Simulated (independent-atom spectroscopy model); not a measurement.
Model calculation of the angle-resolved photoelectron peak ratio of a uniform film on a substrate, with effective attenuation lengths from TPP-2M inelastic mean free paths (nominal band gaps) corrected for elastic scattering by the single-scattering albedo, Dirac-Hartree-Slater cross sections, magic-angle geometry in the dipole approximation. Angles are from the surface normal. Film Co (8.68 g/cm³) on GaAs (5.32 g/cm³), photon energy 1253.6 eV, peaks Co 2p3/2 (film) and As 3p3/2 (substrate).

Attenuation lengths: 0.660 nm for the film peak in the film, 1.34 nm for the substrate peak in the film and 1.98 nm in the substrate.

**Question.** The model is R = R∞·[1 − exp(−d/(L_f cos θ))]/exp(−d/(L_s cos θ)), with L_f and L_s the lengths of the film and substrate peaks in the film, and R∞ = 6.556 the ratio of the two bulk signals. How thick is the film?

```
emission angle (°)  film/substrate ratio
                 0                  41.5
                10                  42.8
                20                  47.1
                30                  56.0
                40                  74.7
                45                  91.7
                50                   120
                55                   170
```

**Answer.** d = 2.5 nm. At normal emission 1 − exp(−d/L_f) = 0.977 and exp(−d/L_s) = 0.154, which gives R ≈ 41.5.
